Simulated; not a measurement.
A plane-wave DFT run (scalar-relativistic PAW potentials unless the input names others): input and command.

```yaml
crystal:
  lattice:
    - [0.0, 2.9220956418, 2.9220956418]
    - [2.9220956418, 0.0, 2.9220956418]
    - [2.9220956418, 2.9220956418, 0.0]
  atoms:
    - { symbol: Cr, position: [0.25, 0.25, 0.25], spin: -1.47 }
    - { symbol: Cr, position: [0.75, 0.75, 0.75], spin: -1.47 }
    - { symbol: Cr, position: [0.5, 0.5, 0.5], spin: 1.93 }
    - { symbol: As, position: [0.0, 0.0, 0.0] }
basis:
  ecutwfc: 420
kpoints:
  mp_grid: { grid: [14, 14, 14] }
hamiltonian:
  xc: pbe
scf:
  occupations: { method: methfessel_paxton, width: 1.0 }
  max_iter: 50
output:
  forces: true
  eigenvalues: true
  stress: true
magnetization:
  spin_polarized: true
```

```bash
dft run input.yaml --threads 1 --pin off --max-ram 2560MiB --backend cpu --events-out ev --progress --plain --runs-dir out
```

Abridged log:
```
band count auto-derived: 41 (N_el = 57.0; filled up to band 29; 38 by the electrons, moments and atoms)
Pseudopotentials: kind: paw
Pseudopotential: Cr, paw, valence charge 14, recommended cutoff 420 eV (normal)
Pseudopotential: As, paw, valence charge 15, recommended cutoff 420 eV (normal)
Functional definition: PBE
Crystal: 4 atoms, lattice volume = 49.901 Å³
Basis set: ecut = 420 eV, 941 PW (Γ), exchange–correlation on 60×60×60 points (8 copies of the dense FFT grid, shifted against one another)
Bands: 41, of which v1, the nominal top of the filled ones, is band 29 counted from 1 (28 counted from 0)
Symmetry: 48 space group operations
Space group: Fm-3m (ITA 225), of the structure as read, at distance tolerance 3.7e-5 Å
Magnetic group: BNS 225.116 (UNI 1618), of the structure as read, at distance tolerance 3.7e-5 Å
k-points: 104 of 2744
Initial density: superposition of atomic densities (chi_scale 0.1, normalization cell, long waves kept (reshape's long-wave potential 0.00 eV rms))
Starting moments: Σ|m| = 4.87 μB on 3 of 4 sites
Initial wavefunctions: pseudopotential atomic-orbital guess
Functional: x = pbe(κ = 0.804, μ = 0.21951497), c = pbe(β = 0.06672455)
SCF iter   1: F=—  HF=-14990.529225 eV  |F-HF|=—  |Δ(HF+E_count)|=         —  Δρ=9.66e-2 (↑6.47e-2 ↓9.66e-2) dr2=7.62e0  dr2_m=1.03e0  M=-0.440 μB ∫|m|=3.565 μB  β_m=0.30  ethr=3.10e-3  ⟨swp⟩=4.5  Hψ=25627  notcnv=0
spin=Collinear: Kerker preconditioning applied to the charge; magnetization (m = ρ↑ − ρ↓) channel mixes plain (no charge-response kernel on spin).
SCF iter   2: F=—  HF=-14989.303553 eV  |F-HF|=—  |Δ(HF+E_count)|=    1.23e0  S|Δr|=    0.00e0  Δρ=4.61e-2 (↑4.38e-2 ↓4.61e-2) dr2=2.12e0  dr2_m=3.58e-1  M=-0.491 μB ∫|m|=3.735 μB  β_m=0.30  ethr=3.10e-3  ⟨swp⟩=2.3  Hψ=15994  notcnv=0
spin-set hold released at iteration 2 (site moments show no strong build): the magnetisation degrees of freedom join the quasi-Newton model from the next iteration; the mixer history was kept
SCF iter   3: F=—  HF=-14989.052499 eV  |F-HF|=—  |Δ(HF+E_count)|=   2.51e-1  S|Δr|=    0.00e0  Δρ=4.20e-2 (↑3.06e-2 ↓4.20e-2) dr2=2.62e0  dr2_m=1.30e-1  M=-0.350 μB ∫|m|=4.018 μB  β_m=0.30  ethr=3.10e-3  ⟨swp⟩=2.0  Hψ=11084  notcnv=0
SCF iter   4: F=—  HF=-14988.951320 eV  |F-HF|=—  |Δ(HF+E_count)|=   1.01e-1  S|Δr|=    0.00e0  Δρ=2.03e-2 (↑2.03e-2 ↓1.55e-2) dr2=3.92e-1  dr2_m=4.48e-2  M=-0.443 μB ∫|m|=3.900 μB  β_m=0.47  ethr=3.10e-3  ⟨swp⟩=1.0  Hψ=10192  notcnv=0
SCF iter   5: F=—  HF=-14988.898997 eV  |F-HF|=—  |Δ(HF+E_count)|=   5.23e-2  S|Δr|=    0.00e0  Δρ=7.93e-3 (↑7.93e-3 ↓4.56e-3) dr2=6.19e-2  dr2_m=7.99e-3  M=-0.323 μB ∫|m|=4.010 μB  β_m=0.63  ethr=6.87e-4  ⟨swp⟩=2.5  Hψ=11342  notcnv=0
SCF iter   6: F=—  HF=-14988.899222 eV  |F-HF|=—  |Δ(HF+E_count)|=   2.25e-4  S|Δr|=    0.00e0  Δρ=3.95e-3 (↑3.95e-3 ↓1.52e-3) dr2=8.41e-3  dr2_m=2.22e-3  M=-0.324 μB ∫|m|=4.058 μB  β_m=0.74  ethr=1.09e-4  ⟨swp⟩=1.0  Hψ=8578  notcnv=0
SCF iter   7: F=—  HF=-14988.898448 eV  |F-HF|=—  |Δ(HF+E_count)|=   7.74e-4  S|Δr|=    0.00e0  Δρ=1.18e-3 (↑1.18e-3 ↓1.17e-3) dr2=2.68e-4  dr2_m=5.70e-4  M=-0.337 μB ∫|m|=4.102 μB  β_m=0.87  ethr=1.48e-5  ⟨swp⟩=2.0  Hψ=11538  notcnv=0
SCF iter   8: F=—  HF=-14988.898718 eV  |F-HF|=—  |Δ(HF+E_count)|=   2.70e-4  S|Δr|=    0.00e0  Δρ=1.23e-3 (↑1.23e-3 ↓5.38e-4) dr2=3.09e-4  dr2_m=3.52e-4  M=-0.352 μB ∫|m|=4.150 μB  β_m=0.94  ethr=4.71e-7  ⟨swp⟩=2.2  Hψ=14341  notcnv=0
SCF iter   9: F=—  HF=-14988.899154 eV  |F-HF|=—  |Δ(HF+E_count)|=   4.36e-4  S|Δr|=    0.00e0  Δρ=8.95e-4 (↑4.07e-4 ↓8.95e-4) dr2=4.31e-4  dr2_m=9.54e-5  M=-0.388 μB ∫|m|=4.243 μB  β_m=0.97  ethr=4.71e-7  ⟨swp⟩=2.0  Hψ=13791  notcnv=0
SCF iter  10: F=—  HF=-14988.899180 eV  |F-HF|=—  |Δ(HF+E_count)|=   2.58e-5  S|Δr|=    0.00e0  Δρ=1.15e-4 (↑1.04e-4 ↓1.15e-4) dr2=1.76e-6  dr2_m=4.84e-6  M=-0.401 μB ∫|m|=4.284 μB  β_m=0.98  ethr=4.71e-7  ⟨swp⟩=2.5  Hψ=15113  notcnv=0
SCF iter  11: F=—  HF=-14988.899176 eV  |F-HF|=—  |Δ(HF+E_count)|=   3.73e-6  S|Δr|=    0.00e0  Δρ=4.79e-5 (↑4.79e-5 ↓2.93e-5) dr2=3.37e-6  dr2_m=9.74e-8  M=-0.406 μB ∫|m|=4.298 μB  β_m=0.99  ethr=3.08e-9  ⟨swp⟩=2.2  Hψ=15982  notcnv=0
SCF iter  12: F=—  HF=-14988.899176 eV  |F-HF|=—  |Δ(HF+E_count)|=   7.87e-8  S|Δr|=    0.00e0  Δρ=2.89e-5 (↑2.89e-5 ↓8.56e-6) dr2=7.71e-7  dr2_m=6.00e-8  M=-0.407 μB ∫|m|=4.300 μB  β_m=0.84  ethr=3.08e-9  ⟨swp⟩=1.5  Hψ=9540  notcnv=0
SCF iter  13: F=-14988.899176 eV  HF=-14988.899176 eV  |F-HF|=2.41e-8  |Δ(HF+E_count)|=   3.27e-8  S|Δr|=    0.00e0  Δρ=5.03e-6 (↑5.03e-6 ↓2.73e-6) dr2=2.68e-8  dr2_m=1.90e-9  M=-0.407 μB ∫|m|=4.300 μB  ethr=1.75e-10  ⟨swp⟩=2.1  Hψ=24027  notcnv=0
SCF 1 converged in 13 iterations: F = -14988.899176 eV  dr2 = 2.68e-8
the search or the solves at the SCF's close seem to have found levels that the self-consistency loop had missed (the run counts 1). By its estimate they hold under 1e-12 electrons; where the run keeps them, the occupations were computed again with them
this state was not tested for a lower state beside it, because cold or Methfessel-Paxton smearing, or corrected tetrahedra, fill the levels in a way that the test cannot read (fill_not_monotonic; see scf.lower_state_search)
SCF converged after 13 iterations
Magnetization: -0.4065 μB (28.2967 up, 28.7033 down)
Absolute magnetization: 4.2942 μB (∫|ρ↑−ρ↓|, with the PAW one-centre terms)
Spin contamination: 0.9751 ħ² per cell (⟨S²⟩ above its minimum at these occupations)
Per-site moments (μB) at R_I (Å): [(-1.07512983, 1.04387623), (-1.07512983, 1.04387623), (1.75575435, 1.04387623), (0.04345247, 1.04387623)]
Free energy (F): -14988.899176 eV
Harris-Foulkes:  -14988.899176 eV  (|F-HF|=2.41e-8)
Internal energy: -14989.116434 eV  (E = F + TS)
E sigma→0 (E₀):  -14988.953490 eV
Entropy (-TS):   0.217258 eV (54.314 meV/atom)
Fermi energy:    18.882195 eV
--- Forces (eV/Å), atoms counted from 1 ---
  atom   1  Cr     0.00000000     0.00000000     0.00000000
  atom   2  Cr     0.00000000     0.00000000     0.00000000
  atom   3  Cr     0.00000000     0.00000000     0.00000000
  atom   4  As     0.00000000     0.00000000     0.00000000
--- Stress (GPa, compression-positive) ---
       -2.273448       0.000000       0.000000
        0.000000      -2.273448       0.000000
        0.000000       0.000000      -2.273448
  P = ⅓ Tr σ = -2.2734 GPa (-22.734 kbar)
```

Task: Find the fault.

Result: The fault is a smearing of electronvolts (scf.occupations: {"method": "gaussian", "width": 0.1} → {"method": "methfessel_paxton", "width": 1.0}, the first being the value of the sound run). Setting it back cures it. The run converged all the same, with an energy at zero smearing 3.85 meV/atom below the reference's, pressure -2.27 GPa, largest force 0.000 eV/Å, no gap on the mesh, so convergence alone doesn't show that an input is right. A reference run on usual settings, whose relaxation ended at this geometry, converged, and the end of its own relaxation has pressure 0.03 GPa, largest force 0.000 eV/Å, no gap on the mesh.

The run took 66 s on 1 thread of Arm Neoverse N1, with other jobs on the host, peak memory 0.61 GiB.